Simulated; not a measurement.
Crystals of one structure type (rock salt) and one family of elements, relaxed and computed with LDA in a plane-wave PAW code.

```csv
crystal,V (Å³/atom),B₀ by P(V) fit (GPa)
LiF,7.47,86.8
NaF,11.41,61.2
LiCl,15.29,40.8
LiBr,18.71,?
NaCl,20.39,32.0
KCl,28.04,24.2
NaI,30.66,20.8
```

Problem. Fit a straight line to ln B₀ against ln V and predict the withheld value.

Solution. Least squares on the 6 shown rows: ln B₀ = -1.01 × ln V + (6.515), with a scatter of 4 %. For LiBr this gives 35.0. The run itself gave 33.3, so the line's miss is slightly larger than the scatter.

All cells were relaxed under the symmetry of their starts (and spin orders); stability against distortions was not tested throughout. Scalar-relativistic: spin–orbit coupling is off unless named, which matters more the heavier the elements.

Potentials: the later of the program's two PAW sets.
